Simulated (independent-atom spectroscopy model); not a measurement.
# CaP₂H₄O₈: microprobe k-ratios

Material: CaP₂H₄O₈, density 2.459 g/cm³ (from a DFT-relaxed cell). Simulated microprobe data: single-scattering Monte Carlo (8000 tracks, Dirac elastic cross sections, Joy-Luo stopping), k-ratios against notional pure-element standards, absorption on the way out, no fluorescence or Coster-Kronig feeding. H to Be give no line. Absorption of lines under 1 keV comes from tables that are poor there, so their k-ratios are uncertain by tens of per cent; lines near an edge of the matrix are ill-defined too.

Beam 10 keV at normal incidence, take-off angle 40°.

| line | mass share (%) | k-ratio | k / mass fraction | escaping fraction | mean depth (nm) |
| --- | --- | --- | --- | --- | --- |
| Ca Kα | 17.1 | 0.150 | 0.88 | 0.97 | 280 |
| P Kα | 26.5 | 0.228 | 0.86 | 0.93 | 340 |
| O Kα | 54.7 | 0.293 | 0.54 | 0.43 | 390 |

Run: 0.41 s of CPU time on 1 thread of Intel(R) Xeon(R) Processor @ 2.60GHz (shared host), peak memory 0.87 GiB. The time includes the standards where they had not yet been cached.
